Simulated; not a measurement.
BaTe:
```
CELL_PARAMETERS angstrom
      4.91515     0.00000     0.00000
      0.00000     4.91515     0.00000
      0.00000     0.00000    33.00000
ATOMIC_POSITIONS crystal
  Ba 0.00000 0.50000 0.44952
  Te 0.50000 0.00000 0.44558
  Te 0.00000 0.50000 0.55442
  Ba 0.50000 0.00000 0.55048
```
Free-standing layer in the xy plane with vacuum along z and no interaction between images.

Relaxed with PBE. Special points in fractions of this cell's reciprocal vectors: M (0.500, 0.500, 0.000); Γ (0.000, 0.000, 0.000); X (0.000, 0.500, 0.000).

**Question.** List the band energies nearest the valence-band maximum at these points for plane-wave PAW PBE with spin–orbit coupling.

**Answer.** In eV from the valence-band maximum; about four levels below and three above (degenerate sets whole), none deeper than 8.9 eV; points with the same levels are listed once.

```csv
k,below,above
M,-0.52 -0.52 -0.52 -0.52,1.95 1.95 1.95 1.95
Γ,-0.11 -0.11 0.00 0.00,1.52 1.52 2.28 2.28
X,-0.87 -0.87 -0.87 -0.87,3.30 3.30 3.30 3.30
```

Space group P4/nmm (square). The layer was typed in or built on a layer type; whether it exists free-standing was not checked. Symmetry was held in the PBE relaxation; its stability against distortions is not shown here.

Potentials: the later of the program's two PAW sets.
